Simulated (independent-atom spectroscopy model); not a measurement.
Simulated: specular X-ray reflectivity by Parratt recursion with Névot-Croce roughness and Henke factors; no beam divergence or background; θ is the grazing angle of incidence, not 2θ. Photon energy 6930.3 eV (λ = 1.7890 Å).

Q: A film of NiO lies on Al₂O₃ (density 3.95 g/cm³, roughness 0.64 nm). What thickness, density and surface roughness give this curve?

| θ (°) | log₁₀ R |
| --- | --- |
| 0.1 | 0.00 |
| 0.15 | -0.01 |
| 0.2 | -0.01 |
| 0.25 | -0.01 |
| 0.3 | -0.02 |
| 0.35 | -0.05 |
| 0.4 | -0.15 |
| 0.45 | -0.54 |
| 0.5 | -1.57 |
| 0.55 | -1.50 |
| 0.6 | -1.43 |
| 0.65 | -1.72 |
| 0.7 | -2.31 |
| 0.75 | -2.64 |
| 0.8 | -2.36 |
| 0.85 | -2.32 |
| 0.9 | -2.53 |
| 0.95 | -2.98 |
| 1 | -3.47 |
| 1.05 | -3.23 |
| 1.1 | -3.06 |
| 1.15 | -3.12 |
| 1.2 | -3.40 |
| 1.25 | -3.94 |
| 1.3 | -4.19 |
| 1.35 | -3.85 |
| 1.4 | -3.73 |
| 1.45 | -3.84 |
| 1.5 | -4.18 |
| 1.55 | -4.80 |
| 1.6 | -4.85 |
| 1.65 | -4.48 |
| 1.7 | -4.39 |
| 1.75 | -4.53 |
| 1.8 | -4.92 |
| 1.85 | -5.65 |
| 1.9 | -5.54 |
| 1.95 | -5.13 |
| 2 | -5.06 |
| 2.05 | -5.22 |

A: The curve was made with thickness 16.9 nm, density 6.44 g/cm³ and roughness 0.77 nm. In a fit the fringe spacing fixes the thickness, the fringe contrast, and the critical angle where the film's is the higher one, the density, and the decay at high angle the roughness. Three successive clear minima on this grid, from 1.3° to 1.85°, give λ/(2Δsin θ) ≈ 19 nm without a refraction correction.
